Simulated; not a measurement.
Si in space group P6_3/mmc (No. 194; Si on 4e, Si on 4f, Si on 4f) at seven volumes, the unnamed program at the r²SCAN level (PAW), shape and atoms relaxed at each. One row is withheld.

| V (Å³/atom) | P (GPa) | gap on the k-mesh (eV) |
|---|---|---|
| 18.343 | 11.12 | 0.59 |
| 18.948 | 6.82 | 0.66 |
| 19.552 | 3.15 | 0.72 |
| 20.157 | 0.00 | 0.78 |
| 20.762 | -2.69 | 0.83 |
| 21.366 | -4.99 | 0.87 |
| 21.971 | ? | ? |

Fit the shown pressures and predict the withheld one.

P = (3/2)B₀(x^(7/2) − x^(5/2))[1 + (3/4)(B′ − 4)(x − 1)] with x = (V₀/V)^(2/3). Least squares on the six rows gives V₀ = 20.158 Å³/atom, B₀ = 96.8 GPa, B′ = 4.17. At V = 21.971, x = 0.9442 and P = -6.97 GPa. The run itself gave -6.95 GPa.

Do the same for the gap.

A parabola in y = ln(V/V₀) gives E_g = 0.78 + (1.8)y + (-3)y² eV; at y = 0.0861 that is 0.91 eV. The run gave 0.89 eV.

The start of the workflow was typed in or built on a structure type; the Crystallography Open Database copy checked does not list it. It is not the phase usual at ambient conditions (space group No. 227). The r²SCAN relaxation kept the symmetry of its start; whether a distortion lowers the energy is not shown.

Potentials: the later of the program's two PAW sets.
